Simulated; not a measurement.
Task: AlNi₃B (anti-perovskite, Pm-3m) is relaxed with PBE (plane waves, PAW). What lattice parameters of the conventional cell result?

Result: a = 3.808 Å.

Task: Is it a metal or does it have a gap at this level?

Result: No gap at this level.

The start of the workflow was typed in or built on a structure type; neither database checked (COD, Materials Project) lists it. Whether it is the stable phase at ambient conditions was not checked. The cell was relaxed with PBE under the symmetry of its start; whether a distortion lowers the energy is not shown. The workflow began spin-polarised and lost its moments.

Potentials: the earlier of the program's two PAW sets.
